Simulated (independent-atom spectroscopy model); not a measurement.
X-ray reflectivity of VO₂ / Al₂O₃

Calculated: specular X-ray reflectivity by Parratt recursion with Névot-Croce roughness and Henke factors; no beam divergence or background; θ is the grazing angle of incidence, not 2θ. Photon energy 17479.3 eV; layers from the top.

```
layer  density (g/cm³)  thickness (nm)  roughness of its top (nm)
  VO₂             4.26            12.4                       0.71
Al₂O₃             3.95       substrate                       0.22
```

(θ (°), log₁₀ R): (0.090, -0.01), (0.130, -0.04), (0.170, -1.23), (0.210, -1.88), (0.250, -2.25), (0.290, -2.55), (0.330, -2.91), (0.370, -3.22), (0.410, -3.40), (0.450, -3.62), (0.490, -3.93), (0.530, -4.19), (0.570, -4.31), (0.610, -4.51), (0.650, -4.83), (0.690, -5.09), (0.730, -5.17), (0.770, -5.34), (0.810, -5.73), (0.850, -6.05), (0.890, -6.02), (0.930, -6.16), (0.970, -6.65), (1.010, -7.15), (1.050, -6.88), (1.090, -6.95), (1.130, -7.55), (1.170, -8.74), (1.210, -7.68), (1.250, -7.66), (1.290, -8.19), (1.330, -8.98), (1.370, -8.29), (1.410, -8.23), (1.450, -8.54), (1.490, -8.82), (1.530, -8.68), (1.570, -8.67), (1.610, -8.83), (1.650, -8.96)

The reflectivity stays below one half from 0.17° on. Away from its ends the grid shows 5 minima deeper than 0.02 in log₁₀ R, and log₁₀ R is -9.0 at 1.65°.
